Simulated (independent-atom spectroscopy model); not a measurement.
**X-ray reflectivity of SiC / W / TaN / Cu / Si**

Calculated: specular X-ray reflectivity by Parratt recursion with Névot-Croce roughness and Henke factors; no beam divergence or background; θ is the grazing angle of incidence, not 2θ. Photon energy 8047.8 eV; layers from the top.

| layer | density (g/cm³) | thickness (nm) | roughness of its top (nm) |
| --- | --- | --- | --- |
| SiC | 2.91 | 18.7 | 0.23 |
| W | 19.23 | 25.5 | 0.38 |
| TaN | 12.67 | 44.2 | 0.32 |
| Cu | 7.72 | 43.4 | 0.39 |
| Si | 2.33 | substrate | 0.18 |

```csv
θ (°),log₁₀ R
0.06,0.00
0.07,0.00
0.08,0.00
0.09,-0.01
0.1,-0.01
0.11,-0.01
0.12,-0.01
0.13,-0.01
0.14,-0.01
0.15,-0.01
0.16,-0.01
0.17,-0.01
0.18,-0.01
0.19,-0.02
0.2,-0.02
0.21,-0.02
0.22,-0.02
0.23,-0.03
0.24,-0.03
0.25,-0.04
0.26,-0.05
0.27,-0.06
0.28,-0.08
0.29,-0.10
0.3,-0.14
0.31,-0.17
0.32,-0.17
0.33,-0.15
0.34,-0.12
0.35,-0.10
0.36,-0.09
0.37,-0.09
0.38,-0.09
0.39,-0.09
0.4,-0.09
0.41,-0.10
0.42,-0.11
0.43,-0.13
0.44,-0.14
0.45,-0.16
0.46,-0.18
0.47,-0.19
0.48,-0.19
0.49,-0.20
0.5,-0.21
0.51,-0.21
0.52,-0.23
0.53,-0.25
0.54,-0.29
0.55,-0.36
0.56,-0.46
0.57,-0.58
0.58,-0.69
0.59,-0.75
0.6,-0.81
0.61,-0.89
0.62,-1.04
0.63,-1.20
0.64,-1.32
0.65,-1.49
```

The reflectivity stays below one half from 0.55° on. Away from its ends the grid shows 1 minimum deeper than 0.02 in log₁₀ R, and log₁₀ R is -1.5 at 0.65°. Above the critical angle this step would barely resolve the fastest fringes.
